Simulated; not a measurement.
Input file of a DFT run on PaIn3 with the program:

```yaml
crystal:
  lattice:
    - [4.5428028643, 0.0, 0.0]
    - [0.0, 4.5428028643, 0.0]
    - [0.0, 0.0, 4.5428028643]
  atoms:
    - { symbol: Pa, position: [0.0, 0.0, 0.0], spin: 0.36 }
    - { symbol: In, position: [0.0, 0.5, 0.5] }
    - { symbol: In, position: [0.5, 0.5, 0.0] }
    - { symbol: In, position: [0.5, 0.0, 0.5] }
basis:
  ecutwfc: 420
  ecutrho_ratio: 4
kpoints:
  mp_grid: { grid: [8, 8, 8] }
hamiltonian:
  xc: pbesol
scf:
  occupations: { method: gaussian, width: 0.05 }
output:
  forces: true
  stress: true
  eigenvalues: true
  populations: true
magnetization:
  spin_polarized: true
```

The cell came from substitution into a structure type; no database entry of this phase was matched, which doesn't show that none exists.

Task: Before reading the output: what should come out?

Result: Pressure 1.9 GPa, gap on the mesh zero (metallic), site spin moments Pa 0.20 μB (PBEsol, scalar-relativistic).

What the program printed, in part:

```
band count auto-derived: 36 (N_el = 52.0; filled up to band 26; 32 by the electrons, moments and atoms)
Pseudopotentials: kind: paw
Pseudopotential: Pa, paw, valence charge 13, recommended cutoff 420 eV (normal), Pa.paw
Pseudopotential: In, paw, valence charge 13, recommended cutoff 420 eV (normal), In.paw
Crystal: 4 atoms, lattice volume = 93.750 Å³
Basis set: ecut = 420 eV, 1839 PW (Γ), exchange–correlation on 64×64×64 points (8 copies of the dense FFT grid, shifted against one another)
Bands: 36, of which v1, the nominal top of the filled ones, is band 26 counted from 1 (25 counted from 0)
Symmetry: 48 space group operations
Space group: Pm-3m (ITA 221), of the structure as read, at distance tolerance 4.5e-5 Å
Magnetic group: BNS 221.92 (UNI 1594), of the structure as read, at distance tolerance 4.5e-5 Å
k-points: 35 of 512
Initial density: superposition of atomic densities (chi_scale 0.1, normalization cell)
Starting moments: Σ|m| = 0.36 μB on 1 of 4 sites
Initial wavefunctions: pseudopotential atomic-orbital guess
Functional: x = pbesol(κ = 0.804, μ = 0.12346), c = pbesol(β = 0.046)
iter 1 solved again at ethr=2.73e-3 eV; its pass at ethr=3.10e-3 eV (dr2=1.42e0 eV) is discarded
```

SCF trace (energy estimate counted from the last row):
```
iteration   ΔE (eV)  density residual (eV)  M (μB)
        1    -0.626                 1.42e0   0.570
        2    -0.312                7.79e-1   0.531
        3    -0.007                4.22e-2   0.408
        4   1.2e-03                7.10e-3   0.357
        5  -3.6e-05                6.84e-4   0.326
        6   6.9e-05                1.89e-5   0.317
        7   2.0e-05                7.12e-6   0.313
        8   4.0e-06                2.61e-7   0.303
        9   2.0e-06                3.07e-6   0.286
       10   1.0e-06                3.59e-7   0.283
       11     0.000                2.89e-8   0.276
       12     0.000                7.76e-9   0.274
       13     0.000                3.04e-9   0.273
```

```
SCF 1 converged in 13 iterations: F = -30043.748585 eV  dr2 = 3.04e-9
SCF converged after 13 iterations
Magnetization: 0.2735 μB (26.1367 up, 25.8633 down)
Absolute magnetization: 0.2766 μB (∫|ρ↑−ρ↓|, with the PAW one-centre terms)
Per-site moments (μB) at R_I (Å): [(0.19897, 1.32505), (0.00921, 1.32505), (0.00921, 1.32505), (0.00921, 1.32505)]
Free energy (F): -30043.748585 eV
E sigma→0 (E₀):  -30043.744498 eV
Entropy (-TS):   -0.008175 eV (-2.044 meV/atom)
Fermi energy:    14.054585 eV
--- Per-component energies (eV) ---
  E_band       = 64.015421
  E_kinetic    = 980.478749
  E_local      = -3277.950312  (includes V_loc(G=0)·N_el)
  E_nonlocal   = 1294.701419
  E_hartree    = 1277.518890
  E_xc         = -878.010095
  E_vxc        = -482.923378  (∫ρ·V_xc dr)
  E_paw        = -24529.202932  (= ΣΔE_a)
  E_vpaw       = -1005.328436  (= ΣTr[D̂ρ^β])
  E_aug_tail   = 0.000080  (compensation charges beyond the density's cutoff)
  E_ewald      = -4912.141679
  E_core_change = 0.865470  (= ΣΔE_core)
  E_smearing   = -0.008175  (= −TS)
--- Forces (eV/Å), atoms counted from 1 ---
  atom   1  Pa     0.00000000     0.00000000     0.00000000
  atom   2  In     0.00000000     0.00000000     0.00000000
  atom   3  In     0.00000000     0.00000000     0.00000000
  atom   4  In     0.00000000     0.00000000     0.00000000
--- Stress (GPa, compression-positive) ---
        1.859199       0.000000       0.000000
        0.000000       1.859199       0.000000
        0.000000       0.000000       1.859199
  P = ⅓ Tr σ = 1.8592 GPa (18.592 kbar)
--- Löwdin populations: 4 sites ---
  site symbol       q [e]    m [muB]
     0     Pa     13.4836     0.2495
     1     In     12.8182     0.0078
     2     In     12.8182     0.0078
     3     In     12.8182     0.0078
```

Total energies depend on the potentials used, so only differences within one code and one set of settings carry meaning.

For elements this heavy, spin–orbit coupling would shift levels and gaps; it isn't included here. Site moments are of spin, integrated over atomic spheres.

Run times: of two timed runs behind this (inputs of 4 atoms), the shorter needed 4.8 s of wall time and the longer 6.8 s, on 4 threads (processor not recorded). For example: PBEsol single point, 4.8 s. The program was a development build.
